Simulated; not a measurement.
**How far is this Co5W from the hull?**

The calculation used an electronic-structure code, DFT PBE, scalar-relativistic, plane waves, PAW. Settings: cutoff 420 eV, Γ-centred meshes spaced at most about 0.3 Å⁻¹, and about 0.25 Å⁻¹ or finer for metals (2π included), Gaussian smearing. Spin is collinear.

Formation energies are uncorrected and refer to the elements' standard structures at the same level.

All energies are static (0 K, no zero-point motion). Spin–orbit coupling, which can matter for W, is left out. The magnetic state reached may not be the lowest.

The competitors are the elements and 3 reference phases of this chemical system (from databases or known types: Co3W, CoW, CoW3), relaxed at the same level; some compounds that the Crystallography Open Database lists (Co7W6) aren't among them, so the margin is a lower bound.

The candidate was reached from: Co and W ordered on fcc sites.

```cif
data_structure
_symmetry_space_group_name_H-M 'P4/mmm'
_symmetry_Int_Tables_number 123
_cell_length_a 2.6115
_cell_length_b 2.6115
_cell_length_c 10.3528
_cell_angle_alpha 90.000
_cell_angle_beta 90.000
_cell_angle_gamma 90.000
_cell_volume 70.61
loop_
_atom_site_label
_atom_site_type_symbol
_atom_site_symmetry_multiplicity
_atom_site_Wyckoff_symbol
_atom_site_fract_x
_atom_site_fract_y
_atom_site_fract_z
_atom_site_occupancy
Co1 Co 2 h 0.50000 0.50000 0.18573 1
Co2 Co 2 g 0.00000 0.00000 0.34082 1
Co3 Co 1 d 0.50000 0.50000 0.50000 1
W1 W 1 a 0.00000 0.00000 0.00000 1
```

Problem. Is it stable, and against what?

Solution. Not stable. Its formation energy is 0.088 eV/atom. The lowest competing mixture at this composition is this:

| phase | space group | source | share of atoms | ΔE_f (eV/atom) |
| --- | --- | --- | --- | --- |
| Co | - | element | 0.3333 | -0.0005 |
| Co3W | P6_3/mmc (No. 194) | COD | 0.6667 | -0.090 |

The lowest database cell of Co (-0.0005) lies slightly below the reference, hence the non-zero entry.

The mixture lies at -0.060 eV/atom, and the candidate lies at least 148 meV/atom above it. The candidate matches no cell in the subsets of the Crystallography Open Database and the Materials Project at hand. Whether it is a true minimum wasn't tested by phonons. It carries parallel moments up to 1.5 μB.
